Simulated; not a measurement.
Cu:
```yaml
crystal:
  lattice:
    - [3.87358, 0.00000, 0.00000]
    - [-1.93679, 3.35462, 0.00000]
    - [0.00000, 0.00000, 26.00000]
  atoms:
    - { symbol: Cu, position: [0.33333, 0.66667, 0.50000] }
    - { symbol: Cu, position: [0.66667, 0.33333, 0.50000] }
```
The layer is periodic in x and y and isolated along z.

Relaxed with r²SCAN+D4.

Q: Decompose the optical modes at Γ and say which are infrared and Raman allowed.

A: Point group 6/mmm: B1g + E2g. Infrared: none. Raman: E2g.

Q: Assign frequencies (DFPT, DFT-r²SCAN+D4 with PAW potentials).

A: B1g 84i, E2g 299 cm⁻¹.

Space group P6/mmm (flat honeycomb-type). The layer was typed in or built on a layer type; whether it exists free-standing was not checked. It is flat by the symmetry kept. Symmetry was held in the r²SCAN+D4 relaxation. At this level the flat layer is dynamically unstable (imaginary phonons). No spin polarisation was allowed. The pairwise dispersion correction was not fitted to metals. As this level gives no gap, phonon frequencies hold no LO–TO term and depend on the k-mesh and smearing (Fermi–Dirac, 0.1 eV here).

Potentials: the later of the program's two PAW sets.
